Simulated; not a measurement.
Relaxation of a generated cell, AlFe built in the AFLOW prototype AB_oP8_62_c_c (B31, as in MnP); 8 atoms in the cell, which starts as Pnma (No. 62), oP8; a = 5.128 Å, b = 3.111 Å, c = 5.776 Å, α = β = γ = 90.00°. Calculation: PBE (plane waves to 420 eV, PAW, scalar-relativistic). Γ-centred k-mesh 7×10×6 on the run's cell (coarser than for final values), Fermi–Dirac smearing 0.05 eV. This is the first round of the run. Spin-polarised start, with parallel moments on Fe.

The optimiser's lines from the output (shortened; P is positive under compression):

```
relax step   1: F+E_penalty+E_count = -20067.93492877 eV  Δ(F+E_penalty+E_count) = +0.000e0 eV  max|allowed force component| = 1.537e0 eV/Å  Δτ_max = 0.0000 Å  P = +33.653 GPa  Ω = 92.160 Å³  (14 SCF iters, dr2 threshold 1.00e-7 eV, accepted)
relax step   2: F+E_penalty+E_count = -20069.51643356 eV  Δ(F+E_penalty+E_count) = -1.582e0 eV  max|allowed force component| = 1.207e0 eV/Å  Δτ_max = 0.0402 Å  P = +16.044 GPa  Ω = 99.623 Å³  (10 SCF iters, dr2 threshold 8.00e-7 eV, accepted)
relax step   3: F+E_penalty+E_count = -20070.78222824 eV  Δ(F+E_penalty+E_count) = -1.266e0 eV  max|allowed force component| = 8.623e-1 eV/Å  Δτ_max = 0.0982 Å  P = +3.557 GPa  Ω = 107.007 Å³  (10 SCF iters, dr2 threshold 8.00e-7 eV, accepted)
relax step   4: F+E_penalty+E_count = -20071.15896345 eV  Δ(F+E_penalty+E_count) = -3.767e-1 eV  max|allowed force component| = 8.326e-1 eV/Å  Δτ_max = 0.1511 Å  P = +0.439 GPa  Ω = 109.626 Å³  (11 SCF iters, dr2 threshold 8.00e-7 eV, accepted)
relax step   5: F+E_penalty+E_count = -20071.37981489 eV  Δ(F+E_penalty+E_count) = -2.209e-1 eV  max|allowed force component| = 1.435e-1 eV/Å  Δτ_max = 0.0560 Å  P = -0.536 GPa  Ω = 108.820 Å³  (9 SCF iters, dr2 threshold 8.00e-7 eV, accepted)
relax step   6: F+E_penalty+E_count = -20071.56043603 eV  Δ(F+E_penalty+E_count) = -1.806e-1 eV  max|allowed force component| = 2.976e-1 eV/Å  Δτ_max = 0.0342 Å  P = -0.387 GPa  Ω = 106.965 Å³  (9 SCF iters, dr2 threshold 8.00e-7 eV, accepted)
relax step   7: F+E_penalty+E_count = -20071.60186666 eV  Δ(F+E_penalty+E_count) = -4.143e-2 eV  max|allowed force component| = 1.185e-1 eV/Å  Δτ_max = 0.0440 Å  P = +0.233 GPa  Ω = 104.235 Å³  (10 SCF iters, dr2 threshold 8.00e-7 eV, accepted)
relax step   8: F+E_penalty+E_count = -20071.63074746 eV  Δ(F+E_penalty+E_count) = -2.888e-2 eV  max|allowed force component| = 1.898e-1 eV/Å  Δτ_max = 0.0182 Å  P = -0.269 GPa  Ω = 105.699 Å³  (9 SCF iters, dr2 threshold 8.00e-7 eV, accepted)
relax step   9: F+E_penalty+E_count = -20071.64847990 eV  Δ(F+E_penalty+E_count) = -1.773e-2 eV  max|allowed force component| = 6.414e-2 eV/Å  Δτ_max = 0.0120 Å  P = +0.165 GPa  Ω = 105.069 Å³  (7 SCF iters, dr2 threshold 8.00e-7 eV, accepted)
relax step  10: F+E_penalty+E_count = -20071.64351757 eV  Δ(F+E_penalty+E_count) = +4.962e-3 eV  max|allowed force component| = 6.620e-2 eV/Å  Δτ_max = 0.0170 Å  P = -1.164 GPa  Ω = 105.773 Å³  (9 SCF iters, dr2 threshold 8.00e-7 eV, rejected (line search))
relax step  11: F+E_penalty+E_count = -20071.65114014 eV  Δ(F+E_penalty+E_count) = -2.660e-3 eV  max|allowed force component| = 1.215e-2 eV/Å  Δτ_max = 0.0083 Å  P = -0.059 GPa  Ω = 105.096 Å³  (13 SCF iters, accepted)
relax step  12: F+E_penalty+E_count = -20071.65124990 eV  Δ(F+E_penalty+E_count) = -1.098e-4 eV  max|allowed force component| = 1.051e-2 eV/Å  Δτ_max = 0.0025 Å  P = -0.007 GPa  Ω = 105.051 Å³  (7 SCF iters, dr2 threshold 9.25e-8 eV, accepted)
relax step  13: F+E_penalty+E_count = -20071.65130842 eV  Δ(F+E_penalty+E_count) = -5.851e-5 eV  max|allowed force component| = 2.845e-3 eV/Å  Δτ_max = 0.0013 Å  P = +0.013 GPa  Ω = 105.035 Å³  (7 SCF iters, dr2 threshold 3.28e-8 eV, accepted)
relax step  14: F+E_penalty+E_count = -20071.65130402 eV  Δ(F+E_penalty+E_count) = +4.401e-6 eV  max|allowed force component| = 3.371e-4 eV/Å  Δτ_max = 0.0002 Å  P = -0.007 GPa  Ω = 105.050 Å³  (7 SCF iters, dr2 threshold 1.04e-9 eV, accepted)
relax step  15: F+E_penalty+E_count = -20071.88624435 eV  Δ(F+E_penalty+E_count) = -2.349e-1 eV  max|allowed force component| = 1.320e-2 eV/Å  Δτ_max = 0.0000 Å  P = +3.345 GPa  Ω = 105.050 Å³  stress off target by 5.84e0 GPa  SCF on the basis re-selected at this cell (its energy is not comparable with the rows above)  (12 SCF iters)
relax step  16: F+E_penalty+E_count = -20071.93674667 eV  Δ(F+E_penalty+E_count) = -5.050e-2 eV  max|allowed force component| = 3.883e-2 eV/Å  Δτ_max = 0.0044 Å  P = +1.010 GPa  Ω = 106.842 Å³  (9 SCF iters, dr2 threshold 8.00e-7 eV, accepted)
relax step  17: F+E_penalty+E_count = -20071.94220870 eV  Δ(F+E_penalty+E_count) = -5.462e-3 eV  max|allowed force component| = 2.806e-2 eV/Å  Δτ_max = 0.0132 Å  P = -0.161 GPa  Ω = 108.088 Å³  (9 SCF iters, dr2 threshold 8.00e-7 eV, accepted)
relax step  18: F+E_penalty+E_count = -20071.94290035 eV  Δ(F+E_penalty+E_count) = -6.917e-4 eV  max|allowed force component| = 5.339e-3 eV/Å  Δτ_max = 0.0040 Å  P = -0.013 GPa  Ω = 107.902 Å³  (7 SCF iters, dr2 threshold 4.09e-7 eV, accepted)
relax step  19: F+E_penalty+E_count = -20071.94291838 eV  Δ(F+E_penalty+E_count) = -1.803e-5 eV  max|allowed force component| = 1.218e-3 eV/Å  Δτ_max = 0.0010 Å  P = +0.005 GPa  Ω = 107.902 Å³  (7 SCF iters, dr2 threshold 5.59e-9 eV, accepted)
relax step  20: F+E_penalty+E_count = -20071.94470181 eV  Δ(F+E_penalty+E_count) = -1.783e-3 eV  max|allowed force component| = 1.236e-3 eV/Å  Δτ_max = 0.0000 Å  P = +0.006 GPa  Ω = 107.902 Å³  stress off target by 2.26e-2 GPa  SCF on the basis re-selected at this cell (its energy is not comparable with the rows above)  (11 SCF iters)
relax step  21: F+E_penalty+E_count = -20071.94470251 eV  Δ(F+E_penalty+E_count) = -7.004e-7 eV  max|allowed force component| = 3.665e-4 eV/Å  Δτ_max = 0.0001 Å  P = +0.001 GPa  Ω = 107.908 Å³  (8 SCF iters, dr2 threshold 1.27e-9 eV, accepted)
relax step  22: F+E_penalty+E_count = -20071.94470429 eV  Δ(F+E_penalty+E_count) = -1.780e-6 eV  max|allowed force component| = 3.658e-4 eV/Å  Δτ_max = 0.0000 Å  P = +0.001 GPa  Ω = 107.908 Å³  stress off target by 2.21e-3 GPa  SCF on the basis re-selected at this cell (its energy is not comparable with the rows above)  (3 SCF iters)
```

From the first to the last row the energy changes by -0.50 eV/atom and the volume by +17.1 %. The last row is marked as not comparable with the walk above it, whose basis was carried along; it does compare with step 1, since both stand on a basis selected at the nominal cutoff for their own cell.

Energy and pressure jump between steps 14 and 15 at one geometry, where the plane-wave basis was selected anew. While the cell walks, the set of plane waves is carried along, so its effective cutoff drifts with the strain; re-selecting it at 420 eV moved the energy by -0.029 eV/atom and the pressure by 3.4 GPa. Only step 1 and rows on a re-selected basis compare with each other.

Step 10 was rejected by the optimiser.

Later rounds, restarted from the end of this one on a renewed k-mesh, logged 5 more steps and released under 0.01 eV/atom more. The final structure after all rounds: Pnma (No. 62), oP8; a = 6.1200 Å, b = 2.6597 Å, c = 6.6291 Å, α = β = γ = 90.00°. Between re-selections the logged energies stand on a plane-wave basis carried along with the cell. Spin state reached: ferromagnetic (net 0.75 μB/atom), from parallel starting moments; other spin orders were not run from this start.

The run could not lose the symmetry of its start: the end is stationary, and may be a saddle point rather than a minimum.

The relaxed structure here is a generated cell of AlFe: the first start was made by placing the elements on the sites of a structure type, and the end was not matched to a known phase here, so it may be hypothetical. Known forms of AlFe include space group No. 221.
